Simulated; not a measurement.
Mass, the two dielectric constants and the optical phonon energy fix how deep a simple donor lies and how strongly polar phonons hold a carrier back.

ZnO serves as the reference. Crystals with one conduction valley at Γ, taken as parabolic; one longitudinal optical mode (the highest); isotropic averages.

Computed with a plane-wave PAW program. electron mass: r²SCAN, band-edge curvature, harmonic mean of principal masses; ε∞, ε₀: LDA, linear response, mean over directions (which differ by under 30 %); LO phonon energy: LDA, linear response at the zone centre; gap: HSE06, on its own or a semilocal cell; conduction minimum: r²SCAN, band path. Cells of the HSE06 gaps: the r²SCAN cell for Ga3AlN4 (P-43m, cP8), Zn2SeS (R3m, hR4), GaAlN2 (P3m1, hP4), β-Si3N4; its own cell for ZnO.

Runs started from generated or typed cells of the structure named: ZnO. No claim is made that these are known or stable phases: Ga3AlN4 (P-43m, cP8); Zn2SeS (R3m, hR4); GaAlN2 (P3m1, hP4). Spin–orbit coupling is left out unless named; in separate runs it moves the gap by Zn2SeS (R3m, hR4) −0.11 eV (PBEsol); it moves the gap of Ga3AlN4 (P-43m, cP8), GaAlN2 (P3m1, hP4) by under 0.05 eV.

Working rules: polar strength s = 1/ε∞ − 1/ε₀; α = s √(13606 meV × m/ħω_LO); donor depth = 13606 meV × m/ε₀²; radius = 0.0529 nm × ε₀/m.

| crystal | electron mass (mₑ) | ε∞ | ε₀ (static) | ħω_LO (meV) | E_g (eV) | conduction minimum | 1/ε∞ − 1/ε₀ | Fröhlich α | donor depth (meV) | donor radius (nm) |
|---|---|---|---|---|---|---|---|---|---|---|
| Ga3AlN4 (P-43m, cP8) | 0.22 | 5.39 | 9.56 | 98 | 3.63 | Γ | 0.08093 | 0.45 | 33 | 2.3 |
| Zn2SeS (R3m, hR4) | 0.16 | 6.83 | 9.52 | 42 | 2.62 | Γ | 0.04137 | 0.30 | 24 | 3.1 |
| ZnO (wurtzite), reference | 0.19 | 5.09 | 9.70 | 69 | 2.51 | Γ | 0.09337 | 0.57 | 27 | 2.7 |
| GaAlN2 (P3m1, hP4) | 0.24 | 5.03 | 9.21 | 103 | 4.21 | Γ | 0.09023 | 0.51 | 38 | 2.0 |
| β-Si3N4 | 0.49 | 4.26 | 8.15 | 141 | 5.77 | Γ | 0.1120 | 1.3 | 100 | 0.88 |

Q: Check the column «Fröhlich α» against the rules: one row is wrong. Find and correct it.

A: The row of β-Si3N4 shows 1.3. From its own inputs, α = 0.1120 × √(13606 × 0.49/141) = 0.77. The other rows agree with the rules.

With the correction: In order of Fröhlich α, weakest coupling first: Zn2SeS (R3m, hR4) (0.30 ± 0.047), Ga3AlN4 (P-43m, cP8) (0.45 ± 0.047) ≈ GaAlN2 (P3m1, hP4) (0.51 ± 0.052) ≈ ZnO (0.57 ± 0.056), β-Si3N4 (0.77 ± 0.076). The ± follows from allowances picked for this note (electron mass 12 %, ε∞ 3 %, ε₀ 4 %, LO phonon energy 3 %), carried to first order and added in quadrature; ≈ joins neighbours closer than their two ± added in quadrature. 2 of the 4 others clearly beat the reference on this figure.

With several polar modes the single highest one understates α. Where the radius is under about 1.5 nm the hydrogenic model fails. HSE06 gaps come from coarse meshes and special points. Where several phases of a formula are at hand, those over 0.1 eV/atom above the lowest were not drawn (by r²SCAN where it compared them, else by the largest value; a layered or molecular lowest phase counts only with a dispersion term); other phases could lie lower still. Crystals of Pb, Bi, Tl or Hg, those whose gap spin–orbit coupling moves by over 0.3 eV, and those of Te, I or Sb with no such test at hand were not drawn. Each row is the phase named, which need not be the stable one under ambient conditions. The rows are a sample and no shortlist: familiar crystals first, some related and some not, whatever their agreement with measurement; tables with many equal figures were not kept. Limits of the draw: one valley at Γ, gap over 0.5 eV, mass under 2 mₑ, ε₀ under 80 and over 1.02 ε∞; for ε, a gap over 0.5 eV at its level, values under 300, no layered crystals; for masses, a gap over 0.6 eV at their level; no unfamiliar magnets, and cubic perovskites only if shown or known to be stable. As a rule kept out of such tables: 4f compounds, open-shell compounds run without a Hubbard term, cells found unstable in the tests at hand, cells close to a higher symmetry, and runs set to a pressure or over 12 % in volume from the crystal's fullest run.
